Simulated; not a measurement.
Values for one crystal, relaxed and computed with r²SCAN (plane waves, PAW); other levels are named.

```yaml
volume_per_atom: 28.06 Å³
band_gap: 2.39 eV (indirect)
valence_band_maximum: at Γ
Hole effective mass, band 1 of 2 at the edge: 0.82 along x, 2.8 along z (mₑ)
Hole effective mass, band 2 of 2 at the edge: 0.25 along x, 2.8 along z (mₑ)
smallest_direct_gap_on_the_standard_path: 3.03 eV
conduction_band_minimum: at F (3 equivalent valleys)
```

Task: Which compound is it?
A. NaLaS2, I4_1/amd (Na on 4a, La on 4b, S on 8e)
B. Rb2VAgS4, Fddd (Rb on 16g, V on 8a, Ag on 8b, S on 32h)
C. RbGdS2, R-3m (Gd on 3b, S on 6c, Rb on 3a)
D. Rb3InS3, C2/m (Pearson symbol mS28)

Result: C, RbGdS2, R-3m (Gd on 3b, S on 6c, Rb on 3a)

The workflow started from an entry of the Crystallography Open Database (COD, 293 K). Whether it is the stable phase at ambient conditions was not checked. The cell was relaxed with r²SCAN under the symmetry of its start; whether a distortion lowers the energy is not shown. The final state is ferromagnetic, the only order run, not a proven ground state. The cell computed holds one magnetic atom, so no antiferromagnetic order was within reach. The 4f shell of Gd is half filled with seven parallel spins, which leaves no choice of which 4f orbitals to fill. No Hubbard U is applied. Spin–orbit coupling is left out wherever it is not named.

Potentials: the later of the program's two PAW sets.
